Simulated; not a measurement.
ZrTa (Cmcm) was relaxed and computed twice (plane waves, PAW), once with PBE and once with PBEsol.

```json
[
 {"": "cell", "run 1": "a = 2.9554 Å, b = 11.4565 Å, c = 4.9043 Å, α = β = γ = 90.00°", "run 2": "a = 2.9110 Å, b = 11.2974 Å, c = 4.8607 Å, α = β = γ = 90.00°"},
 {"": "ΔH_f (eV/atom)", "run 1": "0.19", "run 2": "0.20"}
]
```

**Question.** Which run used which functional?

**Answer.** Run 1 is PBE, run 2 is PBEsol.

Typed or built starts, not in the databases checked: ZrTa, Cmcm (Zr on 4c, Ta on 4c). All cells were relaxed under the symmetry of their starts (and spin orders); stability against distortions was not tested throughout. Named crystals with no word on spin ran without spin polarisation. Spin–orbit coupling is left out wherever it is not named.

Potentials: the earlier of the program's two PAW sets. The files were generated under PBE; for other functionals the program regenerates the frozen cores, and for LDA and PBEsol the local potential too.

The program is a plane-wave DFT code.

Formation energies count from the lowest solids of the elements computed at the same level, not from gases.
